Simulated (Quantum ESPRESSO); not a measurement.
Zn₃CdSe₄, space group P-43m (No. 215):

```
CELL_PARAMETERS angstrom
      5.78113     0.00000     0.00000
      0.00000     5.78113     0.00000
      0.00000     0.00000     5.78113
ATOMIC_POSITIONS crystal
  Zn 0.00000 0.50000 0.50000
  Zn 0.50000 0.00000 0.50000
  Zn 0.50000 0.50000 0.00000
  Cd 0.00000 0.00000 0.00000
  Se 0.73850 0.73850 0.26150
  Se 0.73850 0.26150 0.73850
  Se 0.26150 0.26150 0.26150
  Se 0.26150 0.73850 0.73850
```
The geometry is a computed Materials Project entry, not a measured one. It is Zn3CdSe4 in P-43m; whether this form has been observed was not checked. Stability against distortions was not tested.

```tsv
site	Wyckoff letter	site symmetry
Zn	c	-42m
Cd	a	-43m
Se	e	3m
```

Cores are frozen. Against all-electron runs on small test molecules, this scheme's |Vzz| missed by +4 % on Zn. Se had no test against all-electron runs.

Q: Where does symmetry force the field gradient to vanish or to be axial, and what does a PBE PAW density (pw.x of a modified build of Quantum ESPRESSO, JTH datasets) with the all-electron reconstruction of Petrilli and co-workers give?

A: 
```csv
site,by symmetry,Vzz (a.u.),η_Q
Zn,"axial, η = 0 (an axis of order 3 or more)",-0.128,0.00
Cd,vanishes (cubic site),0,–
Se,"axial, η = 0 (an axis of order 3 or more)",-0.344,0.00
```
